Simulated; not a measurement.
One crystal and one scan (energy against volume) at two levels, PBE (plane waves to 420 eV, PAW, scalar-relativistic) and PBEsol (plane waves to 420 eV, PAW, scalar-relativistic), each from its own relaxed cell and on its own mesh. The cell shown is that of PBE.

YN (rock salt)

```
YN
1.0
    0.00000     2.45292     2.45292
    2.45292     0.00000     2.45292
    2.45292     2.45292     0.00000
Y N
1 1
Cartesian
  2.45292   2.45292   2.45292
  0.00000   0.00000   0.00000
```

The volume is varied about the relaxed value V₀ at fixed cell shape. Symmetry pins the atoms to their sites.

The energy includes the smearing's −TS. The relaxation of YN began in P3_121 and ended in this group. The relaxation of YN began in Pnma and ended in this group. YN is run without spin polarisation. YN was relaxed with its symmetry unable to fall. Percentages come from the unrounded values.

Results of PBE:

| Item | Value |
|---|---|
| Lattice constant a (Å) | 4.906 |
| Band gap of the relaxed cell, no spin-orbit coupling (eV) | 0.21 |
| Bulk modulus B₀ (third-order Birch-Murnaghan fit) (GPa) | 158.9 |

Problem. Estimate the PBEsol values.

Solution. 
```
quantity                                                   PBEsol     PBE − PBEsol
---------------------------------------------------------  ------  ---------------
Lattice constant a (Å)                                      4.856  +0.050 (+1.0 %)
Band gap of the relaxed cell, no spin-orbit coupling (eV)    0.08            +0.13
Bulk modulus B₀ (third-order Birch-Murnaghan fit) (GPa)     171.2   -12.3 (-7.2 %)
```

PBE gives the higher value for: lattice constant a; band gap of the relaxed cell, no spin-orbit coupling. PBE gives the lower value for: bulk modulus B₀. For the lattice constant a the reference is 4.877 Å (measured, room temperature or unstated; as given in G. Soto, M.G. Moreno-Armenta, A. Reyes-Serrato, Computational Materials Science (2007), arXiv:cond-mat/0703568): it holds thermal shifts, so no verdict is drawn. 

(A scan under strain: stresses follow from slopes of the energy per volume, elastic moduli from its curvatures.)
